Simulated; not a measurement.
Geometry optimisation: input, command and trajectory.

```yaml
crystal:
  lattice:
    - [-5.2271343825, 0.0, 0.0]
    - [0.0, 0.0, 5.2271343825]
    - [0.0, 5.2271343825, 0.0]
  atoms:
    - { symbol: P, position: [0.5, 0.0, 0.0] }
    - { symbol: P, position: [0.5, 0.5, 0.0] }
    - { symbol: P, position: [0.5, 0.0, 0.5] }
    - { symbol: P, position: [0.5, 0.5, 0.5] }
    - { symbol: P, position: [0.0, 0.0, 0.0] }
    - { symbol: Sb, position: [0.0, 0.5, 0.0] }
    - { symbol: P, position: [0.0, 0.0, 0.5] }
    - { symbol: Sb, position: [0.0, 0.5, 0.5] }
basis:
  ecutwfc: 420
kpoints:
  mp_grid: { grid: [6, 6, 6] }
hamiltonian:
  xc: pbe
scf:
  occupations: { method: gaussian, width: 0.1 }
output:
  forces: true
  stress: true
  eigenvalues: true
relax:
  adjacent_minimum: "off"
  f_tol: 0.015
  max_steps: 60
  cell: { stress_tol: 0.15 }
```

```bash
dft run input.yaml --threads 1 --pin off --max-ram 2560MiB --backend cpu --events-out ev --progress --plain --runs-dir out
```

Computed with DFT PBE, scalar-relativistic, plane waves, PAW.

Of 6 frames 6 are shown, positions in Å and forces in eV/Å; the SCF threshold varies from step to step. Steps run on the plane waves of an earlier cell, with a Pulay correction in the pressure. The basis is chosen afresh for the last frame, the zero of the energies, and at times for earlier ones too; energy and pressure step there, also at an unchanged geometry.

```xyz
8
Lattice="-5.2271 0.0000 0.0000 0.0000 0.0000 5.2271 0.0000 5.2271 0.0000" Properties=species:S:1:pos:R:3:forces:R:3 pbc="T T T" step=1 free_energy_over_end_meV_per_atom=45.50 pressure_GPa=7.47
P    -2.6136    0.0000    0.0000    0.0000    0.0000    0.0000
P    -2.6136    0.0000    2.6136    0.0000    0.0000    0.0000
P    -2.6136    2.6136    0.0000    0.0000    0.0000    0.0000
P    -2.6136    2.6136    2.6136    0.0000    0.0000    0.0000
P     0.0000    0.0000    0.0000    0.0000    0.0000    0.0000
Sb    0.0000    0.0000    2.6136    0.0000    0.0000    0.0000
P     0.0000    2.6136    0.0000    0.0000    0.0000    0.0000
Sb    0.0000    2.6136    2.6136    0.0000    0.0000    0.0000
8
Lattice="-5.3279 0.0000 0.0000 0.0000 0.0000 5.3279 0.0000 5.4840 0.0000" Properties=species:S:1:pos:R:3:forces:R:3 pbc="T T T" step=2 free_energy_over_end_meV_per_atom=5.00 pressure_GPa=-1.18
P    -2.6639    0.0000    0.0000    0.0000    0.0000    0.0000
P    -2.6639    0.0000    2.6639    0.0000    0.0000    0.0000
P    -2.6639    2.7420    0.0000    0.0000    0.0000    0.0000
P    -2.6639    2.7420    2.6639    0.0000    0.0000    0.0000
P     0.0000    0.0000    0.0000    0.0000    0.0000    0.0000
Sb    0.0000    0.0000    2.6639    0.0000    0.0000    0.0000
P     0.0000    2.7420    0.0000    0.0000    0.0000    0.0000
Sb    0.0000    2.7420    2.6639    0.0000    0.0000    0.0000
8
Lattice="-5.2917 0.0000 0.0000 0.0000 0.0000 5.2917 0.0000 5.5173 0.0000" Properties=species:S:1:pos:R:3:forces:R:3 pbc="T T T" step=3 free_energy_over_end_meV_per_atom=1.26 pressure_GPa=-0.46
P    -2.6459    0.0000    0.0000    0.0000    0.0000    0.0000
P    -2.6459    0.0000    2.6459    0.0000    0.0000    0.0000
P    -2.6459    2.7586    0.0000    0.0000    0.0000    0.0000
P    -2.6459    2.7586    2.6459    0.0000    0.0000    0.0000
P     0.0000    0.0000    0.0000    0.0000    0.0000    0.0000
Sb    0.0000    0.0000    2.6459    0.0000    0.0000    0.0000
P     0.0000    2.7586    0.0000    0.0000    0.0000    0.0000
Sb    0.0000    2.7586    2.6459    0.0000    0.0000    0.0000
8
Lattice="-5.2639 0.0000 0.0000 0.0000 0.0000 5.2639 0.0000 5.5525 0.0000" Properties=species:S:1:pos:R:3:forces:R:3 pbc="T T T" step=4 free_energy_over_end_meV_per_atom=0.65 pressure_GPa=0.01
P    -2.6319    0.0000    0.0000    0.0000    0.0000    0.0000
P    -2.6319    0.0000    2.6319    0.0000    0.0000    0.0000
P    -2.6319    2.7763    0.0000    0.0000    0.0000    0.0000
P    -2.6319    2.7763    2.6319    0.0000    0.0000    0.0000
P     0.0000    0.0000    0.0000    0.0000    0.0000    0.0000
Sb    0.0000    0.0000    2.6319    0.0000    0.0000    0.0000
P     0.0000    2.7763    0.0000    0.0000    0.0000    0.0000
Sb    0.0000    2.7763    2.6319    0.0000    0.0000    0.0000
8
Lattice="-5.2700 0.0000 0.0000 0.0000 0.0000 5.2700 0.0000 5.5395 0.0000" Properties=species:S:1:pos:R:3:forces:R:3 pbc="T T T" step=5 free_energy_over_end_meV_per_atom=0.51 pressure_GPa=-0.03
P    -2.6350    0.0000    0.0000    0.0000    0.0000    0.0000
P    -2.6350    0.0000    2.6350    0.0000    0.0000    0.0000
P    -2.6350    2.7697    0.0000    0.0000    0.0000    0.0000
P    -2.6350    2.7697    2.6350    0.0000    0.0000    0.0000
P     0.0000    0.0000    0.0000    0.0000    0.0000    0.0000
Sb    0.0000    0.0000    2.6350    0.0000    0.0000    0.0000
P     0.0000    2.7697    0.0000    0.0000    0.0000    0.0000
Sb    0.0000    2.7697    2.6350    0.0000    0.0000    0.0000
8
Lattice="-5.2700 0.0000 0.0000 0.0000 0.0000 5.2700 0.0000 5.5395 0.0000" Properties=species:S:1:pos:R:3:forces:R:3 pbc="T T T" step=6 free_energy_over_end_meV_per_atom=0.00 pressure_GPa=0.01
P    -2.6350    0.0000    0.0000    0.0000    0.0000    0.0000
P    -2.6350    0.0000    2.6350    0.0000    0.0000    0.0000
P    -2.6350    2.7697    0.0000    0.0000    0.0000    0.0000
P    -2.6350    2.7697    2.6350    0.0000    0.0000    0.0000
P     0.0000    0.0000    0.0000    0.0000    0.0000    0.0000
Sb    0.0000    0.0000    2.6350    0.0000    0.0000    0.0000
P     0.0000    2.7697    0.0000    0.0000    0.0000    0.0000
Sb    0.0000    2.7697    2.6350    0.0000    0.0000    0.0000
```

It took 91 s on 1 thread of Intel(R) Xeon(R) Platinum 8488C (Sapphire Rapids), with other jobs on the host, peak memory 0.56 GiB.